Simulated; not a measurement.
Task: Each is relaxed and computed with plane-wave PAW r²SCAN. Which is the only metal?
A) Ta5Ge3, I4/mcm (Ta on 16l, Ta on 4c, Ge on 8h, Ge on 4a)
B) Ta3N5, Cmcm (Pearson symbol oS32)
C) GaGeTe, R-3m (Ga on 6c, Ge on 6c, Te on 6c)
D) Ta2O5, I4/mmm (Ta on 4e, O on 2a, O on 8f)

Result: A, Ta5Ge3, I4/mcm (Ta on 16l, Ta on 4c, Ge on 8h, Ge on 4a). Ta5Ge3: metal; Ta3N5: gap 1.59 eV (indirect); Ta2O5: gap 2.15 eV (direct); GaGeTe: gap 0.60 eV (direct). Standing as an ambient phase not checked: Ta5Ge3, I4/mcm (Ta on 16l, Ta on 4c, Ge on 8h, Ge on 4a); Ta3N5, Cmcm (Pearson symbol oS32); Ta2O5, I4/mmm (Ta on 4e, O on 2a, O on 8f); GaGeTe, R-3m (Ga on 6c, Ge on 6c, Te on 6c). Weakly bound layers, chains or molecules computed without a dispersion correction, so cells and soft constants are ill determined: GaGeTe, R-3m (Ga on 6c, Ge on 6c, Te on 6c). Unstable at this level: Ta2O5, I4/mmm (Ta on 4e, O on 2a, O on 8f). All cells were relaxed under the symmetry of their starts (and spin orders); stability against distortions was not tested throughout. Rows with no word on spin ran without spin polarisation. Scalar-relativistic: spin–orbit coupling is off unless named, which matters more the heavier the elements.

Potentials: the later of the program's two PAW sets.
